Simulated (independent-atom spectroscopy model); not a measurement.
# Electron backscattering and penetration of Nb₃Ga

Material: Nb₃Ga, density 8.404 g/cm³ (from a cell in the Crystallography Open Database). Simulated by single-scattering Monte Carlo in a thick homogeneous target (6000 tracks per energy, so values carry statistical noise): Dirac partial-wave elastic cross sections of free atoms and continuous slowing down by the Joy-Luo formula, without straggling or secondary electrons. Tracks are followed down to 3 % of the beam energy or 100 eV, whichever is larger.

Beam tilt 45° from the normal.

```
beam (keV)  backscatter coefficient  mean exit energy / beam energy  depth holding 99 % of tracks (nm)  median deposition depth (nm)  radius holding 90 % of exits (nm)
         3                     0.45                            0.73                                 55                            14                                 31
        10                     0.46                            0.75                                330                            93                                200
        50                     0.46                            0.77                               4700                          1400                               2800
```

Run: 2.1 s of CPU time on 1 thread of Intel(R) Xeon(R) Processor @ 2.60GHz (shared host), peak memory 0.87 GiB.
